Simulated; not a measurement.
Question: Each is relaxed and computed with r²SCAN in a plane-wave PAW code. Which is the only metal?
A. GdSF, P4/nmm (S on 2c, F on 2a, Gd on 2c)
B. RbGdS2, R-3m (Gd on 3b, S on 6c, Rb on 3a)
C. K3BAs2, C2/c (K on 8f, K on 4e, B on 4e, As on 8f)
D. GdB2Ru3, P6/mmm (Gd on 1a, B on 2c, Ru on 3g)

Answer: D, GdB2Ru3, P6/mmm (Gd on 1a, B on 2c, Ru on 3g). GdB2Ru3: metal; K3BAs2: gap 1.84 eV (indirect); GdSF: gap 1.44 eV (direct); RbGdS2: gap 2.39 eV (indirect). The 4f shell is in the valence, and the state reached may lie above the lowest one. Spin orders computed, not proven ground states: GdB2Ru3, P6/mmm (Gd on 1a, B on 2c, Ru on 3g) ferrimagnetic (Gd moments parallel to each other, small Ru moments opposed to them); GdSF, P4/nmm (S on 2c, F on 2a, Gd on 2c) ferromagnetic; RbGdS2, R-3m (Gd on 3b, S on 6c, Rb on 3a) ferromagnetic. Standing as an ambient phase not checked: GdB2Ru3, P6/mmm (Gd on 1a, B on 2c, Ru on 3g); K3BAs2, C2/c (K on 8f, K on 4e, B on 4e, As on 8f); GdSF, P4/nmm (S on 2c, F on 2a, Gd on 2c); RbGdS2, R-3m (Gd on 3b, S on 6c, Rb on 3a). All cells were relaxed under the symmetry of their starts (and spin orders); stability against distortions was not tested throughout. No Hubbard U is applied. Spin–orbit coupling is left out wherever it is not named.

Potentials: the later of the program's two PAW sets.
